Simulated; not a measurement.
GaAs in space group P4/mmm (No. 123; Ga on 1b, As on 1a) at seven volumes, plane-wave PAW PBEsol, shape and atoms relaxed at each. One row is withheld.

| V (Å³/atom) | P (GPa) |
|---|---|
| 17.479 | 8.61 |
| 18.056 | 5.25 |
| 18.632 | 2.42 |
| 19.208 | 0.00 |
| 19.784 | -2.03 |
| 20.361 | -3.73 |
| 20.937 | ? |

### Question
Fit the shown pressures and predict the withheld one.

### Answer
P = (3/2)B₀(x^(7/2) − x^(5/2))[1 + (3/4)(B′ − 4)(x − 1)] with x = (V₀/V)^(2/3). Least squares on the six rows gives V₀ = 19.211 Å³/atom, B₀ = 73.4 GPa, B′ = 4.58. At V = 20.937, x = 0.9443 and P = -5.19 GPa. The run itself gave -5.19 GPa.

The workflow started from a Materials Project entry (that database holds measured and hypothetical structures alike); the Crystallography Open Database copy checked does not list it. It is not the phase usual at ambient conditions (space group No. 216). The cell was relaxed with PBEsol under the symmetry of its start; whether a distortion lowers the energy is not shown.

Potentials: the earlier of the program's two PAW sets. The files were generated under PBE; for other functionals the program regenerates the frozen cores, and for LDA and PBEsol the local potential too.
